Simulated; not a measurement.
La:
```cif
data_La4
_chemical_formula_sum 'La4'
_space_group_name_H-M_alt 'Fm-3m'
_space_group_IT_number 225
_space_group_name_Hall '-F 4 2 3'
_cell_length_a 5.27793
_cell_length_b 5.27793
_cell_length_c 5.27793
_cell_angle_alpha 90.000
_cell_angle_beta 90.000
_cell_angle_gamma 90.000
loop_
_atom_site_label
_atom_site_type_symbol
_atom_site_symmetry_multiplicity
_atom_site_Wyckoff_symbol
_atom_site_fract_x
_atom_site_fract_y
_atom_site_fract_z
_atom_site_occupancy
La1 La 4 a 0.00000 0.00000 0.00000 1
```
(The calculation used a cell of 1 atom; values per cell refer to that cell.)

Relaxed with r²SCAN.

Question: Which orbitals make up the states near the Fermi level in r²SCAN (plane waves, PAW)?

Answer: Within 0.5 eV of the Fermi level: La 5d 81 %, La 4f 11 %. Projections are on Löwdin-orthogonalised atomic valence shells; empty p or d shells of many metals are not among them.

Question: Tabulate the density of states.

Answer: States/eV per cell of 1 atom, in 0.25 eV bins, energy from the Fermi level.

| E (eV) | total | La 4f | La 5d | La 6s |
|---|---|---|---|---|
| -3.45 | 0.00 | 0.00 | 0.00 | 0.00 |
| -3.20 | 0.02 | 0.00 | 0.00 | 0.02 |
| -2.95 | 0.05 | 0.00 | 0.00 | 0.04 |
| -2.70 | 0.08 | 0.00 | 0.00 | 0.07 |
| -2.45 | 0.11 | 0.00 | 0.00 | 0.09 |
| -2.20 | 0.15 | 0.00 | 0.02 | 0.12 |
| -1.95 | 0.39 | 0.00 | 0.20 | 0.16 |
| -1.70 | 0.90 | 0.01 | 0.57 | 0.27 |
| -1.45 | 1.50 | 0.02 | 1.03 | 0.37 |
| -1.20 | 2.04 | 0.04 | 1.55 | 0.36 |
| -0.95 | 1.97 | 0.06 | 1.62 | 0.22 |
| -0.70 | 1.59 | 0.07 | 1.34 | 0.12 |
| -0.45 | 1.09 | 0.06 | 0.93 | 0.06 |
| -0.20 | 1.50 | 0.10 | 1.30 | 0.04 |
| 0.05 | 1.96 | 0.19 | 1.60 | 0.08 |
| 0.30 | 1.34 | 0.22 | 0.99 | 0.07 |
| 0.55 | 1.39 | 0.27 | 0.95 | 0.10 |
| 0.80 | 1.72 | 0.39 | 1.11 | 0.15 |
| 1.05 | 1.99 | 0.55 | 1.17 | 0.17 |
| 1.30 | 1.71 | 0.58 | 0.90 | 0.13 |
| 1.55 | 1.81 | 0.61 | 1.03 | 0.09 |
| 1.80 | 4.09 | 1.96 | 1.96 | 0.07 |
| 2.05 | 10.76 | 8.81 | 1.71 | 0.08 |
| 2.30 | 13.85 | 13.04 | 0.60 | 0.06 |
| 2.55 | 18.65 | 17.84 | 0.76 | 0.02 |

This is a known high-temperature phase of the composition, computed here at zero pressure and temperature. Symmetry was held in the r²SCAN relaxation; its stability against distortions is not shown here. Spin–orbit coupling is left out wherever it is not named.

Potentials: the later of the program's two PAW sets.
